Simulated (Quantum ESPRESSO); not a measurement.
# Si4Ge3P: input and log of a self-consistent run

Computed values, not a measurement. The program is pw.x of Quantum ESPRESSO 7.5 (plane-wave density functional theory). The cell is made up: 8 atoms on a zincblende/diamond lattice, with randomly drawn elements, strain and displacements, not relaxed. PseudoDojo standard norm-conserving files (v0.5 for PBE, v0.4.1 for LDA and PBEsol) set the functional; there is no spin polarisation, spin-orbit coupling or dispersion term, and the masses in the input are unused placeholders. A spin-polarised start on this cell or one of its family kept no moment.

Input:

```
&control calculation='scf', pseudo_dir='./dojo.nc.sr.pbe.v0_5.standard.upf', outdir='./o', disk_io='low', tprnfor=.true., tstress=.true. /
&system ibrav=0, nat=8, ntyp=3, nbnd=42, ecutwfc=77.98206166, nosym=.true., tot_charge=0,
 occupations='smearing', smearing='fd', degauss=0.0073498644
/
&electrons conv_thr=7.350e-09, electron_maxstep=60, /
ATOMIC_SPECIES
Ge 1.0 Ge.upf
P 1.0 P.upf
Si 1.0 Si.upf
CELL_PARAMETERS angstrom
5.6166 -0.03 0.043
-0.03 5.6787 -0.0085
0.043 -0.0085 5.6307
ATOMIC_POSITIONS angstrom
Si 0.0382 0.0133 -0.2056
Si 0.0958 2.7331 2.7195
Si 2.9026 0.0217 2.8492
Ge 2.7345 2.8252 -0.0913
P 1.3497 1.4577 1.5663
Si 1.3656 4.1562 4.1854
Ge 4.1948 1.3957 4.0984
Ge 4.1336 4.1955 1.3895
K_POINTS automatic
6 6 6 1 1 1
```

The log is shortened where brackets say so; the opening notice, blank lines, dates and the lines on written files are dropped, and the path of the files is cut. It prints rydbergs, bohrs and kilobars, and counts compression as positive stress.

```
     Program PWSCF v.7.5
     Parallel version (MPI & OpenMP), running on       4 processor cores
     Number of MPI processes:                 4
     Threads/MPI process:                     1
     [start-up lines left out]
     bravais-lattice index     =            0
     lattice parameter (alat)  =      10.6143  a.u.
     unit-cell volume          =    1211.8332 (a.u.)^3
     number of atoms/cell      =            8
     number of atomic types    =            3
     number of electrons       =        63.00
     number of Kohn-Sham states=           42
     kinetic-energy cutoff     =      77.9821  Ry
     charge density cutoff     =     311.9282  Ry
     scf convergence threshold =      7.3E-09
     mixing beta               =       0.7000
     number of iterations used =            8  plain     mixing
     Exchange-correlation= PBE
                           (   1   4   3   4   0   0   0)
     [axes and pseudopotential details left out]
   Cartesian axes
     site n.     atom                  positions (alat units)
         1        Si     tau(   1) = (   0.0068010   0.0023679  -0.0366042  )
         2        Si     tau(   2) = (   0.0170558   0.4865899   0.4841686  )
         3        Si     tau(   3) = (   0.5167670   0.0038634   0.5072599  )
         4        Ge     tau(   4) = (   0.4868392   0.5029870  -0.0162547  )
         5        P      tau(   5) = (   0.2402951   0.2595229   0.2788576  )
         6        Si     tau(   6) = (   0.2431258   0.7399528   0.7451515  )
         7        Ge     tau(   7) = (   0.7468250   0.2484847   0.7296623  )
         8        Ge     tau(   8) = (   0.7359292   0.7469496   0.2473809  )
     number of k points=   108  Fermi-Dirac smearing, width (Ry)=  0.0073
     Number of k-points >= 100: set verbosity='high' to print them.
     Dense  grid:   112737 G-vectors     FFT dimensions: (  60,  64,  60)
     Estimated max dynamical RAM per process >     394.21 MB
     Estimated total dynamical RAM >       1.46 GB
     Initial potential from superposition of free atoms
     starting charge      62.9949, renormalised to      63.0000
     Starting wfcs are   47 randomized atomic wfcs
     total cpu time spent up to now is        7.4 secs
     per-process dynamical memory:   337.1 Mb
     Self-consistent Calculation
     iteration #  1     ecut=    77.98 Ry     beta= 0.70
     Davidson diagonalization with overlap
     ethr =  1.00E-02,  avg # of iterations =  3.9
     Threshold (ethr) on eigenvalues was too large:
     Diagonalizing with lowered threshold
     Davidson diagonalization with overlap
     ethr =  2.33E-04,  avg # of iterations =  6.9
     total cpu time spent up to now is       55.2 secs
     total energy              =    -583.50795622 Ry
     estimated scf accuracy    <       0.16508388 Ry
     iteration #  2     ecut=    77.98 Ry     beta= 0.70
     Davidson diagonalization with overlap
     ethr =  2.62E-04,  avg # of iterations =  2.0
     total cpu time spent up to now is       73.4 secs
     total energy              =    -583.51260008 Ry
     estimated scf accuracy    <       0.02801425 Ry
     iteration #  3     ecut=    77.98 Ry     beta= 0.70
     Davidson diagonalization with overlap
     ethr =  4.45E-05,  avg # of iterations =  3.1
     total cpu time spent up to now is       93.3 secs
     total energy              =    -583.51794749 Ry
     estimated scf accuracy    <       0.02200727 Ry
     iteration #  4     ecut=    77.98 Ry     beta= 0.70
     Davidson diagonalization with overlap
     ethr =  3.49E-05,  avg # of iterations =  2.0
     total cpu time spent up to now is      111.2 secs
     total energy              =    -583.52234344 Ry
     estimated scf accuracy    <       0.00076622 Ry
     iteration #  5     ecut=    77.98 Ry     beta= 0.70
     Davidson diagonalization with overlap
     ethr =  1.22E-06,  avg # of iterations =  8.4
     total cpu time spent up to now is      138.8 secs
     total energy              =    -583.52255531 Ry
     estimated scf accuracy    <       0.00015076 Ry
     iteration #  6     ecut=    77.98 Ry     beta= 0.70
     Davidson diagonalization with overlap
     ethr =  2.39E-07,  avg # of iterations =  2.0
     total cpu time spent up to now is      158.9 secs
     total energy              =    -583.52259033 Ry
     estimated scf accuracy    <       0.00002074 Ry
     iteration #  7     ecut=    77.98 Ry     beta= 0.70
     Davidson diagonalization with overlap
     ethr =  3.29E-08,  avg # of iterations =  2.0
     total cpu time spent up to now is      174.3 secs
     total energy              =    -583.52259461 Ry
     estimated scf accuracy    <       0.00000062 Ry
     iteration #  8     ecut=    77.98 Ry     beta= 0.70
     Davidson diagonalization with overlap
     ethr =  9.84E-10,  avg # of iterations =  4.0
     total cpu time spent up to now is      197.3 secs
     total energy              =    -583.52259490 Ry
     estimated scf accuracy    <       0.00000021 Ry
     iteration #  9     ecut=    77.98 Ry     beta= 0.70
     Davidson diagonalization with overlap
     ethr =  3.40E-10,  avg # of iterations =  2.0
     total cpu time spent up to now is      214.5 secs
     total energy              =    -583.52259495 Ry
     estimated scf accuracy    <       0.00000002 Ry
     iteration # 10     ecut=    77.98 Ry     beta= 0.70
     Davidson diagonalization with overlap
     ethr =  3.05E-11,  avg # of iterations =  2.1
     total cpu time spent up to now is      235.8 secs
     End of self-consistent calculation
     Number of k-points >= 100: set verbosity='high' to print the bands.
     the Fermi energy is     7.5055 ev
!    total energy              =    -583.52259496 Ry
     estimated scf accuracy    <          3.7E-09 Ry
     smearing contrib. (-TS)   =      -0.00642684 Ry
     internal energy E=F+TS    =    -583.51616812 Ry
     The total energy is F=E-TS. E is the sum of the following terms:
     one-electron contribution =    -357.69102982 Ry
     hartree contribution      =     213.52520442 Ry
     xc contribution           =    -147.13083407 Ry
     ewald contribution        =    -292.21950865 Ry
     convergence has been achieved in  10 iterations
     Forces acting on atoms (cartesian axes, Ry/au):
     atom    1 type  3   force =    -0.02340053   -0.00796412    0.04422162
     atom    2 type  3   force =    -0.05278451    0.07200834    0.03013518
     atom    3 type  3   force =    -0.07124837   -0.05594899   -0.02526782
     atom    4 type  1   force =    -0.00574371   -0.01105781    0.02702956
     atom    5 type  2   force =     0.05237251   -0.07000158   -0.07280228
     atom    6 type  3   force =     0.00688990    0.03795512   -0.03443775
     atom    7 type  1   force =     0.04674245    0.01276424    0.04077072
     atom    8 type  1   force =     0.04717226    0.02224479   -0.00964924
     Total force =     0.208848     Total SCF correction =     0.000436
     Computing stress (Cartesian axis) and pressure
          total   stress  (Ry/bohr**3)                   (kbar)     P=      -15.19
  -0.00010528  -0.00006202  -0.00002457          -15.49       -9.12       -3.61
  -0.00006202  -0.00012971   0.00024354           -9.12      -19.08       35.83
  -0.00002457   0.00024354  -0.00007479           -3.61       35.83      -11.00
     init_run     :      6.49s CPU      6.91s WALL (       1 calls)
     electrons    :    223.43s CPU    228.40s WALL (       1 calls)
     forces       :      4.40s CPU      4.41s WALL (       1 calls)
     stress       :     10.86s CPU     10.86s WALL (       1 calls)
     [timing details left out]
     PWSCF        :   4m 5.79s CPU   4m11.27s WALL
     JOB DONE.
```

In other units: free energy -7939.229 eV for the cell, pressure -1.52 GPa, largest force component 1.872 eV/Å. A rerun of a related cell, with the same atoms placed differently, at 1347 eV and a 8 x 8 x 8 mesh moved values by no more than 0.006 eV in energy, 0.04 GPa in stress and 0.008 eV/Å in force.